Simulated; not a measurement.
## GeP3 (space group R-3m), frozen-phonon scan

GeP₃ (space group R-3m)

```
GeP3
1.0
    7.00812     4.04614     6.25953
   -3.50406     2.02307     3.12976
    0.00000    -4.04614     3.12976
Ge P
4 12
Direct
  0.36829   0.73657   0.73657
  0.86829   0.73657   0.73657
  0.13171   0.26343   0.26343
  0.63171   0.26343   0.26343
  0.10917   0.21835   0.74246
  0.60917   0.21835   0.74246
  0.39083   0.78165   0.25754
  0.89083   0.78165   0.25754
  0.37123   0.21835   0.21835
  0.87123   0.21835   0.21835
  0.12877   0.78165   0.78165
  0.62877   0.78165   0.78165
  0.10917   0.74246   0.21835
  0.60917   0.74246   0.21835
  0.39083   0.25754   0.78165
  0.89083   0.25754   0.78165
```

The atoms are displaced by Q × the pattern below (from a DFPT mode at L = (0.5, 0.0, 0.0), largest move 1; Q in Å), at fixed cell. (q is in reciprocal vectors of the primitive cell; the cell shown is doubled to hold the pattern.)

```tsv
atom	x	y	z
Ge1	0.500	-0.866	0.000
Ge2	-0.500	0.866	0.000
Ge3	-0.500	0.866	0.000
Ge4	0.500	-0.866	0.000
P5	-0.392	0.766	-0.055
P6	0.392	-0.766	0.055
P7	0.392	-0.766	0.055
P8	-0.392	0.766	-0.055
P9	0.351	-0.609	0.000
P10	-0.351	0.609	0.000
P11	-0.351	0.609	0.000
P12	0.351	-0.609	0.000
P13	-0.467	0.722	0.055
P14	0.467	-0.722	-0.055
P15	0.467	-0.722	-0.055
P16	-0.467	0.722	0.055
```

Level of theory: LDA (plane waves to 420 eV, PAW, scalar-relativistic). k mesh 5×9×9 (Γ-centred), Fermi-Dirac smearing 0.05 eV. E stands for the smeared free energy. With partly filled bands, energies and forces of such displacements shift with the k mesh and the smearing. GeP3 was relaxed with its symmetry unable to fall. ΔE is measured from the undisplaced structure.

```json
[
 {"Q (Å)": "-0.280", "ΔE (meV/cell)": "526", "−dE/dQ from forces (eV/Å)": "3.580"},
 {"Q (Å)": "-0.233", "ΔE (meV/cell)": "370", "−dE/dQ from forces (eV/Å)": "3.073"},
 {"Q (Å)": "-0.187", "ΔE (meV/cell)": "239", "−dE/dQ from forces (eV/Å)": "2.516"},
 {"Q (Å)": "-0.140", "ΔE (meV/cell)": "136", "−dE/dQ from forces (eV/Å)": "1.920"},
 {"Q (Å)": "-0.093", "ΔE (meV/cell)": "61", "−dE/dQ from forces (eV/Å)": "1.295"},
 {"Q (Å)": "-0.047", "ΔE (meV/cell)": "15", "−dE/dQ from forces (eV/Å)": "0.652"},
 {"Q (Å)": "0.000", "ΔE (meV/cell)": "0", "−dE/dQ from forces (eV/Å)": "0.000"},
 {"Q (Å)": "0.047", "ΔE (meV/cell)": "15", "−dE/dQ from forces (eV/Å)": "-0.652"},
 {"Q (Å)": "0.093", "ΔE (meV/cell)": "61", "−dE/dQ from forces (eV/Å)": "-1.295"},
 {"Q (Å)": "0.140", "ΔE (meV/cell)": "136", "−dE/dQ from forces (eV/Å)": "-1.920"},
 {"Q (Å)": "0.187", "ΔE (meV/cell)": "239", "−dE/dQ from forces (eV/Å)": "-2.516"},
 {"Q (Å)": "0.233", "ΔE (meV/cell)": "370", "−dE/dQ from forces (eV/Å)": "-3.073"},
 {"Q (Å)": "0.280", "ΔE (meV/cell)": "526", "−dE/dQ from forces (eV/Å)": "-3.580"}
]
```

Derived quantities:

```
Property                                                                                                             Result
-----------------------------------------------------------  --------------------------------------------------------------
Energy at Q = 0.280 Å                                                                                          526 meV/cell
Space group of the distorted cell                                                          C2/c (No. 15), lowered from R-3m
Symmetry of the curve                                                                         even: the same for both signs
Shape of the curve                                           a single well with its minimum at or next to zero displacement
Harmonic wavenumber from the curvature (finite differences)                                                         84 cm⁻¹
```

(A displaced cell: forces are minus the slopes of the energy, force constants its curvatures, and phonons follow from these.)
